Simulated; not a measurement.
SiMo3:
```cif
data_Mo6Si2
_chemical_formula_sum 'Mo6 Si2'
_space_group_name_H-M_alt 'Pm-3n'
_space_group_IT_number 223
_space_group_name_Hall '-P 4n 2 3'
_cell_length_a 4.88306
_cell_length_b 4.88306
_cell_length_c 4.88306
_cell_angle_alpha 90.000
_cell_angle_beta 90.000
_cell_angle_gamma 90.000
loop_
_atom_site_label
_atom_site_type_symbol
_atom_site_symmetry_multiplicity
_atom_site_Wyckoff_symbol
_atom_site_fract_x
_atom_site_fract_y
_atom_site_fract_z
_atom_site_occupancy
Mo1 Mo 6 c 0.00000 0.50000 0.25000 1
Si1 Si 2 a 0.00000 0.00000 0.00000 1
```

Relaxed with r²SCAN.

### Question
Decompose the optical modes at the zone centre into irreducible representations, and say which are infrared and Raman allowed.

### Answer
Point group m-3m: Γ_opt = A2g + Eg + T1g + 2T1u + T2g + 2T2u. Infrared: T1u. Raman: Eg, T2g.

### Question
Assign frequencies (DFPT, r²SCAN (plane waves, PAW)).

### Answer
T1u 147, T2u 194, T1g 201, T2g 220, A2g 280, Eg 294, T1u 317, T2u 340 cm⁻¹.

The cell was relaxed with r²SCAN under the symmetry of its start; of distortions, only those at the zone centre were tested. No spin polarisation was allowed. As this level gives no gap, phonon frequencies hold no LO–TO term and depend on the k-mesh and smearing (Fermi–Dirac, 0.1 eV here).

Potentials: the later of the program's two PAW sets.
